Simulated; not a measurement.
HfO$_{2}$ (rutile, space group No. 136) at seven volumes, LDA in a plane-wave PAW code, shape and atoms relaxed at each. One row is withheld.

| V (Å³/atom) | P (GPa) | gap on the k-mesh (eV) |
|---|---|---|
| 11.085 | 26.88 | 4.23 |
| 11.450 | ? | ? |
| 11.816 | 7.58 | 3.98 |
| 12.181 | 0.00 | 3.88 |
| 12.547 | -6.46 | 3.79 |
| 12.912 | -11.89 | 3.72 |
| 13.278 | -16.43 | 3.66 |

Task: Fit the shown pressures and predict the withheld one.

Result: Third-order Birch–Murnaghan: P = (3/2)B₀(x^(7/2) − x^(5/2))[1 + (3/4)(B′ − 4)(x − 1)] with x = (V₀/V)^(2/3). Least squares on the six rows gives V₀ = 12.181 Å³/atom, B₀ = 231.3 GPa, B′ = 4.44. At V = 11.450, x = 1.0421 and P = 16.43 GPa. The run itself gave 16.47 GPa.

Task: Do the same for the gap.

Result: A parabola in y = ln(V/V₀) gives E_g = 3.88 + (-3.1)y + (7)y² eV; at y = -0.0619 that is 4.10 eV. The run gave 4.09 eV.

Space group P4_2/mnm (rutile). The workflow started from a Materials Project entry (that database holds measured and hypothetical structures alike); the Crystallography Open Database copy checked does not list it. It is not the phase usual at ambient conditions (monoclinic, space group No. 14). Symmetry was held in the LDA relaxation; whether a distortion lowers the energy is not shown. The run is not spin-polarised. Spin–orbit coupling is left out wherever it is not named.

Potentials: the earlier of the program's two PAW sets. The files were generated under PBE; for other functionals the program regenerates the frozen cores, and for LDA and PBEsol the local potential too.
